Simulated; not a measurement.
Rigid (001) slab of Ti₂O, space group P-3m1 (No. 164):

```xyz
6
Lattice="2.9790 0.0000 0.0000 -1.4895 2.5799 0.0000 0.0000 0.0000 24.3634" Properties=species:S:1:pos:R:3 pbc="T T T"
Ti    0.0000    1.7199    8.5000
O     0.0000    0.0000    9.7790
Ti    1.4895    0.8600   11.0581
Ti    0.0000    1.7199   13.3311
O     0.0000    0.0000   14.5635
Ti    1.4895    0.8600   15.8287
```

Computed with DFT PBE, scalar-relativistic, plane waves, PAW. Cutoff 420 eV; k points 12×12×1 on the computed 7-atom cell (Γ-centred); Gaussian smearing, width 0.10 eV; no spin polarisation. The cell repeats along c with a dipole correction in the vacuum.

An adatom of N is held over the places (i/4, j/4) of the 1×1 surface cell, counted from the highest atom (Ti), and only its height relaxes; one adatom per 7.7 Å². This grid misses the threefold hollows of the hexagonal cell, which often bind best.

Heights over the highest slab atom in Å:

```
i j=0   j=1   j=2   j=3
0  1.69  1.48  1.07  1.48
1  1.48  1.48  1.08  1.08
2  1.07  1.03  1.07  1.08
3  1.48  1.03  1.03  1.48
```

Problem. Among these places, where is the adatom most and least stable, and how far apart in energy?

Solution. Lowest at (i, j) = (2, 1), (3, 1), (3, 2); highest at (0, 0), 3.17 eV above. All energies in eV:

```csv
i,j=0,j=1,j=2,j=3
0,3.17,1.95,0.16,1.95
1,1.95,1.95,0.42,0.42
2,0.16,0.00,0.16,0.42
3,1.95,0.00,0.00,1.95
```

Spin polarisation was left out, and a magnetic state may lie lower.

Wall times, where recorded: PBE cell relaxation (3 atoms), 66 s on one thread of Intel Xeon Platinum 8259CL (Skylake/Cascade Lake); PBE relaxation (6 runs, 6 to 7 atoms), 31 s to 3.6 min each on 2 threads of AMD EPYC 7R43 (Zen 3). Launch command of the longest: `dft run input.yaml --threads 2 --pin off --max-ram 5120MiB --backend cpu --events-out ev --progress --plain --runs-dir out`. Each time covers all that its run computed. The hosts were shared, and the program was a development build.
